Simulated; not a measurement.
## A decomposition energy, worked out: BRu3

These are results of DFT PBE, scalar-relativistic, plane waves, PAW, not measurements. Settings: cutoff 420 eV, Γ-centred meshes spaced at most about 0.3 Å⁻¹, and about 0.25 Å⁻¹ or finer for metals (2π included), Gaussian smearing. Spin is collinear in cells that carry moments; the others ran without spin or lost their moments.

Energies over the elements count from the elements' standard structures at the same level, with no fitted energy shifts.

These are static total energies at zero pressure. Another magnetic order may lie lower.

A trial structure of BRu3 (reached from: Fe3Ni type (Cmmm); relaxed: space group Cmmm (No. 65), a = 2.834 Å, b = 4.605 Å, c = 7.688 Å) has a formation energy of 0.362 eV/atom. At its composition the lowest mixture among the elements and 4 reference phases computed alike (others may be missing) consists of these:

```tsv
phase	source	ΔE_f (eV/atom)
Ru (solid)	element	0.000
B3Ru2 (P6_3/mmc)	COD	-0.330
```

Problem. Write the balanced decomposition and find its energy per atom, per formula unit and per mole of formula units.

Solution. Balancing B and Ru gives 3 BRu3 → 7 Ru + B3Ru2. The left side holds 12 atoms, and the products take 7/12 (Ru) and 5/12 (B3Ru2) of them. The mixture therefore lies at 7/12 × (0.000) + 5/12 × (-0.330) = -0.138 eV/atom. The reaction energy is -0.138 − (0.362) = -0.500 eV/atom. Times 4 atoms that is -2.000 eV per BRu3, and times 96.485 it is -193 kJ per mole of BRu3. Decomposition is downhill, so the trial structure is unstable against this mixture.
